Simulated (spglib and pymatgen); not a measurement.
Space group Pnnm (No. 58); a = 4.7070 Å, b = 10.6511 Å, c = 3.9549 Å, α = β = γ = 90.00°

```csv
atom,site,symmetry,x,y,z
In,4g,..m,0.1257,0.1193,0.0000
S,4g,..m,0.0387,0.6550,0.0000
```

Q: Which lines does a powder of this crystal give with Ag Kα radiation (λ = 0.560885 Å)?

A: Simulated powder pattern, Ag Kα, λ = 0.560885 Å (kinematic, ideal powder, no thermal factors, no anomalous dispersion; the 30 strongest lines at most, above 1 %, up to 2θ = 30°):

```
2θ (°)  I/Imax (%)    hkl
------  ----------  -----
7.47            29  (110)
8.68            53  (011)
9.12            90  (120)
10.63          100  (101)
11.05           34  (111)
12.09           53  (040)
12.19          9.0  (031)
13.98           29  (131)
14.02           17  (210)
16.12           54  (141)
16.31           27  (002)
16.44           18  (230)
16.62           12  (150)
17.06           73  (221)
17.20           21  (051)
18.71           26  (122)
19.44           10  (160)
20.35           24  (042)
21.48           11  (320)
21.57          9.8  (212)
23.23           13  (232)
23.36          8.7  (152)
23.81          8.8  (171)
24.27           21  (261)
25.48          9.0  (162)
25.53          7.9  (103)
27.09           10  (322)
28.33          9.6  (143)
28.89           14  (223)
28.96          7.5  (411)
```

Structure: Materials Project mp-19795, relaxed with DFT. (spglib and pymatgen; tolerance 0.01 Å.)
